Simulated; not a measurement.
With PBEsol in a plane-wave PAW code, GaP in the wurtzite structure (P6_3mc) relaxes to a = 3.833 Å, c = 6.318 Å. Ga has 4 nearest neighbours from 2.35 Å (tetrahedral); P has 4 nearest neighbours from 2.35 Å (tetrahedral). Against the elements it lies at -0.40 eV/atom, with no fitted shifts.

It is gapped at this level: 1.29 eV (direct). The valence maximum lies at Γ and the conduction minimum at Γ. HSE06 on the same cell gives 2.19 eV. Gap from PBEsol with spin–orbit coupling: 1.26 eV. The electron mass is 0.12, 0.12, 1.2 mₑ (principal values).

An equation-of-state fit gives a bulk modulus of 845 kbar. The relaxed-ion elastic constants in GPa are C11 = 161, C12 = 53.8, C13 = 36.0, C33 = 189, C44 = 42.6. The elastic constants imply a Debye temperature near 431 K. Perturbation theory gives ε∞ = 10.2 (xx = yy), 10.7 (zz). Born charges are Ga +2.05, P -2.05 e.

The first step of the workflow began from a Materials Project structure, measured or hypothetical; the Crystallography Open Database copy checked does not list it. It is not the phase usual at ambient conditions (space group No. 216). The cell was relaxed with PBEsol under the symmetry of its start; its stability against distortions is not shown here. The references are the lowest solids computed at this level, not always the standard phases. Scalar-relativistic: spin–orbit coupling is off unless named, which matters more the heavier the elements.

Potentials: the later of the program's two PAW sets.
